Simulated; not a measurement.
CoMo:
```yaml
crystal:
  lattice:
    - [0.00000, 2.39947, 2.39947]
    - [2.39947, 0.00000, 2.39947]
    - [2.39947, 2.39947, 0.00000]
  atoms:
    - { symbol: Co, position: [0.00000, 0.00000, 0.00000] }
    - { symbol: Mo, position: [0.50000, 0.50000, 0.50000] }
```

Relaxed with PBEsol. Special points in fractions of this cell's reciprocal vectors: Γ (0.000, 0.000, 0.000); X (0.500, 0.000, 0.500); U (0.625, 0.250, 0.625); K (0.375, 0.375, 0.750); L (0.500, 0.500, 0.500); W (0.500, 0.250, 0.750).

Q: List the band energies nearest the Fermi level at these points for the unnamed program at the PBEsol with spin–orbit coupling level (PAW).

A: In eV from the Fermi level; about four levels below and three above (degenerate sets whole), none deeper than 8.9 eV; points with the same levels are listed once.

```tsv
k	below	above
Γ	-4.15 -4.15 -4.15 -4.15 -4.06 -4.06	1.43 1.43 1.43 1.43
X	-1.40 -1.40 -0.69 -0.69	1.20 1.20 1.27 1.27
U	-1.69 -1.69 -0.43 -0.43	0.40 0.40 0.75 0.75
L	-1.56 -1.56 -0.10 -0.10	0.68 0.68 0.76 0.76
W	-1.43 -1.43 -1.05 -1.05	0.19 0.19 0.23 0.23
```

Space group Fm-3m (rock salt). The start of the workflow was typed in or built on a structure type; neither database checked (COD, Materials Project) lists it. Its standing as an ambient phase is unchecked. The cell was relaxed with PBEsol under the symmetry of its start. At this level the phase is mechanically unstable. The workflow began spin-polarised and lost its moments. Its formation energy is positive at this level, so the cell may be metastable or incomplete.

Potentials: the earlier of the program's two PAW sets. The files were generated under PBE; for other functionals the program regenerates the frozen cores, and for LDA and PBEsol the local potential too.
